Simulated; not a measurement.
Na: stiffness from a series of strains

```
CELL_PARAMETERS angstrom
3.76700 0.00000 0.00000
-1.88350 3.26232 0.00000
0.00000 0.00000 6.15400
ATOMIC_POSITIONS crystal
Na 0.33333 0.66667 0.25000
Na 0.66667 0.33333 0.75000
```

Atoms are numbered in the order listed.

Structure: COD 9011000, as refined from experiment and not relaxed.

Computed with DFT, LDA, all-electron LAPW, scalar-relativistic.

Sampling and basis: a Γ-centred 11×11×6 k mesh, Fermi–Dirac smearing of 0.05 eV, basis error target 0.5 meV/atom, no spin polarisation.

The strain is applied along the Cartesian axes of the cell as listed (the other components stay zero). Fractional coordinates are held (clamped ions).

σ is the change of stress from the unstrained cell, whose pressure is -0.89 GPa (positive in compression); in σ tension is positive, so slopes are stress–strain coefficients at that pressure. In a metal the k mesh adds noise.

Only quantities that a quadratic follows smoothly over the whole series are listed; rougher ones are left out.

```tsv
εxx = εyy	σzz (GPa)	σxx (GPa)
-0.0200	-0.13	-0.30
0.0000	0.00	0.00
0.0100	0.08	0.12
0.0200	0.16	0.21
```

Fit the series and read off the stiffness at zero strain.

Least-squares fits y = p0 + p1 x + p2 x² to the rows give σzz (GPa): p1 = 7.28, p2 = 34; σxx (GPa): p1 = 12.8, p2 = -120. So C13 + C23 = 7 GPa and C11 + C12 = 13 GPa, for these axes.

One run, at εxx = εyy = -0.0100, is withheld. Predict its row.

The fits give -0.07, -0.14; the run gave -0.07, -0.14.

Timing: 5 timed runs behind this (inputs of 2 atoms) took 4.7 to 7.2 s of wall time each (median 4.7 s), on one thread of AMD EPYC 7R43 (Zen 3) or Arm Neoverse V1. Launch command: `dft run input.yaml --threads 1 --pin off --max-ram 3072MiB --backend cpu --events-out ev --progress --plain --runs-dir out`. The hosts were shared, so the times are rough. The program was a development build.
